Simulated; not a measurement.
Starting cell, Mg2Si (antifluorite type, space group Fm-3m):

```
CELL_PARAMETERS angstrom
      0.00000     3.18242     3.18242
      3.18242     0.00000     3.18242
      3.18242     3.18242     0.00000
ATOMIC_POSITIONS crystal
  Si 0.00000 0.00000 0.00000
  Mg 0.25000 0.25000 0.25000
  Mg 0.75000 0.75000 0.75000
```

Scan: atom 1 (Si, nearest neighbour Mg at 2.756 Å; its periodic images, 4.5 Å or more away, move with it) is displaced towards the nearest neighbour, direction (0.577, 0.577, -0.577) in Cartesian axes, by s. The other atoms stay.

Calculation: PBE (plane waves to 420 eV, PAW, scalar-relativistic). k mesh 7×7×7 (Γ-centred), Fermi-Dirac smearing 0.05 eV. Energies are smeared free energies. Mg2Si was relaxed with its symmetry unable to fall. ΔE is measured from the undisplaced structure.

| s (Å) | ΔE (meV/cell) |
|---|---|
| -0.280 | 204.3 |
| -0.224 | withheld |
| -0.168 | 70.3 |
| -0.112 | 30.8 |
| -0.056 | 7.6 |
| 0.000 | 0.0 |
| 0.056 | 7.6 |
| 0.112 | 30.8 |
| 0.168 | 70.3 |
| 0.224 | withheld |
| 0.280 | 204.3 |

### Question
Fit an even polynomial form (powers 2, 4) to the given rows and predict ΔE at s = -0.224.

### Answer
Least squares on the 9 given rows: ΔE = (2426)·s² + (2294)·s⁴, in meV/cell with s in Å; root-mean-square residual 0.01 meV/cell. At -0.224 the fit gives 127.5 meV/cell; the calculation gives 127.5 meV/cell, the same to the digits shown. The quadratic term alone would give 121.7 meV/cell.

(For displaced atoms, the force is minus the slope of the energy, and its curvature is a force constant, which sets phonon frequencies.)
